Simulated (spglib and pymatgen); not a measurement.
# PdF4: a form to analyse

```cif
data_F32Pd8
_chemical_formula_sum 'Pd8 F32'
_space_group_name_H-M_alt 'Fdd2'
_space_group_IT_number 43
_space_group_name_Hall 'F 2 -2d'
_cell_length_a 9.19434
_cell_length_b 9.41582
_cell_length_c 5.72358
_cell_angle_alpha 90.000
_cell_angle_beta 90.000
_cell_angle_gamma 90.000
loop_
_atom_site_label
_atom_site_type_symbol
_atom_site_symmetry_multiplicity
_atom_site_Wyckoff_symbol
_atom_site_fract_x
_atom_site_fract_y
_atom_site_fract_z
_atom_site_occupancy
Pd1 Pd 8 a 0.00000 0.00000 0.26030 1
F1 F 16 b 0.13873 0.15741 0.73269 1
F2 F 16 b 0.13834 0.15613 0.24866 1
```

Problem. Treat the ions as point charges Pd +4, F -1: what are the Madelung potentials and the lattice sum per formula unit?

Solution. Ewald energy -100.85 eV per PdF4 (-9731 kJ/mol). Potentials: Pd (8a) -37.08 V, F (16b at 0.139, 0.157, 0.733) 11.31 V, F (16b at 0.138, 0.156, 0.249) 15.39 V (zero of potential: the cell average). This is the point-charge term alone, without repulsion, polarisation or covalency.

Coordinates from mp-13868 of the Materials Project (computed, not measured). By spglib and pymatgen, symprec 0.01 Å.
